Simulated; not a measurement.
ScCuS2 in space group P3m1 (No. 156; S on 1b, S on 1c, Cu on 1b, Sc on 1a), PBE in a plane-wave PAW code, all energies at zero smearing, with the estimated change up to a 700 eV cutoff added, with one set of potentials and settings (totals compare only within such a set). Cell of 4 atoms (2 S, 1 Cu, 1 Sc): -10570.299 eV.

```tsv
element	reference phase	E (eV/atom)
S	Fddd, 32 atoms in the cell	-902.0599
Cu	Fm-3m, 1 atoms in the cell	-6625.1757
Sc	P6_3/mmc, 2 atoms in the cell	-2135.8097
```

Formation energy per atom, worked out: (-10570.299 − 2×(-902.0599) − 1×(-6625.1757) − 1×(-2135.8097))/4 = -1.298 eV/atom (-125 kJ per mol of atoms), at 0 K, without zero-point energy or fitted corrections.

The workflow started from an entry of the Crystallography Open Database (COD). Its standing as an ambient phase is unchecked. The PBE relaxation kept the symmetry of its start; its stability against distortions is not shown here. The run is not spin-polarised. The references are the lowest solids computed at this level, not always the standard phases.

Potentials: the later of the program's two PAW sets.
